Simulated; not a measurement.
The lowest calculated structure of Si and denser ones, each relaxed at zero pressure. Level of theory: r2SCAN (plane waves to 500 eV, PAW, scalar-relativistic).

```tsv
structure	E − E(first row) (eV/atom)	V (Å³/atom)
Fd-3m, cF8, diamond type	0	20.17
P4₃2₁2, tP12, AFLOW prototype A_tP12_96_ab (as in Si)	0.206	18.36
P6/mmm, hP1, AFLOW prototype A_hP1_191_a (A_f, as in Sn)	0.44	14.94
R-3m, hR2	0.64	14.43
I4/mmm, tI2, AFLOW prototype A_tI2_139_a (A_a)	0.67	14.06
P6₃/mmc, hP2, hcp (Mg type)	0.69	13.69
I4₁/amd, tI4	0.43	15.24
```

Question: Estimate from H = E + PV, with the volumes held at these values, the pressure at which each denser structure becomes favourable. Which of these comes first?

Answer: The enthalpies cross at P = ΔE / (−ΔV); 1 eV/Å³ is 160.2 GPa.
- P6/mmm, hP1, AFLOW prototype A_hP1_191_a (A_f, as in Sn): 0.44 / (20.17 − 14.94) × 160.2 ≈ 13 GPa
- I4₁/amd, tI4: 0.43 / (20.17 − 15.24) × 160.2 ≈ 14 GPa
- P6₃/mmc, hP2, hcp (Mg type): 0.69 / (20.17 − 13.69) × 160.2 ≈ 17 GPa
- I4/mmm, tI2, AFLOW prototype A_tI2_139_a (A_a): 0.67 / (20.17 − 14.06) × 160.2 ≈ 18 GPa
- R-3m, hR2: 0.64 / (20.17 − 14.43) × 160.2 ≈ 18 GPa
- P4₃2₁2, tP12, AFLOW prototype A_tP12_96_ab (as in Si): 0.206 / (20.17 − 18.36) × 160.2 ≈ 18 GPa

The estimate cannot separate P6/mmm, hP1, AFLOW prototype A_hP1_191_a (A_f, as in Sn) and I4₁/amd, tI4, near 13 GPa. This leaves out the compression of both phases, so the common tangent of the full E(V) curves can lie elsewhere, the more so the higher the pressure; energy differences of these cells are good to about 0.01 eV/atom.

Measured, Si leaves the diamond structure for the β-tin structure near 12 GPa (as listed in arXiv:1906.07825). The row I4₁/amd, tI4 is the β-tin structure.

Probably no minimum, since a slightly shaken restart fell lower: I4/mmm, tI2, AFLOW prototype A_tI2_139_a (A_a) (by 0.23 eV/atom, to P6/mmm).  1 generated cell of layers, chains or molecules, poorly bound without dispersion, is left out. Each run could gain symmetry but not lose that of its start, so entries can be saddle points. The rows below the first are generated cells (placed on structure types, drawn at random, substituted or restacked). Of these, I4₁/amd (β-tin), P6/mmm (simple hexagonal) and P6₃/mmc (hcp) are structures that Si is known to take under pressure. Static energies at zero pressure. No spin polarisation in the result. Gaps of cells over 8 atoms come from the SCF mesh and high-symmetry points alone.
